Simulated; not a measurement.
Nb₂CS₂:
```
CELL_PARAMETERS angstrom
      3.28151     0.00000     0.00000
     -1.64075     2.84187     0.00000
      0.00000     0.00000     9.50939
ATOMIC_POSITIONS crystal
  Nb 0.33333 0.66667 0.12529
  Nb 0.66667 0.33333 0.87471
  S  0.33333 0.66667 0.70230
  S  0.66667 0.33333 0.29770
  C  0.00000 0.00000 0.00000
```

This is the PBE-relaxed structure.

All from plane-wave PAW PBE, unless another level is named. Give the electronic character.

metallic (no gap).

Give the formation energy from the elements (no fitted shifts).

-88 kJ/mol of atoms.

Predict the density of states at the Fermi level.

0.25 states/eV per atom (mean over ±0.08 eV).

Space group P-3m1. The workflow started from an entry of the Crystallography Open Database (COD), which files this formula under 2 space groups. Its standing as an ambient phase is unchecked. Symmetry was held in the PBE relaxation; its stability against distortions is not shown here. The run is not spin-polarised. A crystal of weakly bound layers computed without a dispersion correction: the cell and the soft elastic constants depend strongly on that. The references are the lowest solids computed at this level, not always the standard phases. Spin–orbit coupling is left out wherever it is not named.

Potentials: the later of the program's two PAW sets.
